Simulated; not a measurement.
A starting guess for RhPb:

```yaml
crystal:
  lattice:
    - [3.55830, 0.00000, 0.00000]
    - [0.00000, 3.55830, 0.00000]
    - [0.00000, 0.00000, 3.55830]
  atoms:
    - { symbol: Pb, position: [0.00000, 0.00000, 0.00000] }
    - { symbol: Rh, position: [0.50000, 0.50000, 0.50000] }
```

**Question.** What pressure does DFT-PBE with PAW potentials find here?

**Answer.** -11.3 GPa.

**Question.** Cell and atoms are relaxed under the start's symmetry. What changes?

**Answer.** The volume shrinks by 14.3 % and the energy changes by -134 meV/atom; space group Pm-3m. Structure at the end of this first relaxation, on a coarse k-mesh:
```yaml
crystal:
  lattice:
    - [3.37940, 0.00000, 0.00000]
    - [0.00000, 3.37940, 0.00000]
    - [0.00000, 0.00000, 3.37940]
  atoms:
    - { symbol: Pb, position: [0.00000, 0.00000, 0.00000] }
    - { symbol: Rh, position: [0.50000, 0.50000, 0.50000] }
```

The cell is a constructed one: a structure type filled with these elements; neither database checked (COD, Materials Project) lists it. COD files the formula under space group No. 191, so this cell is another polymorph or a model. Whether it is the stable phase at ambient conditions was not checked. Symmetry was held in the PBE relaxation; whether a distortion lowers the energy is not shown. The run is not spin-polarised. Scalar-relativistic: spin–orbit coupling is off unless named, which matters more the heavier the elements.

Potentials: the earlier of the program's two PAW sets.
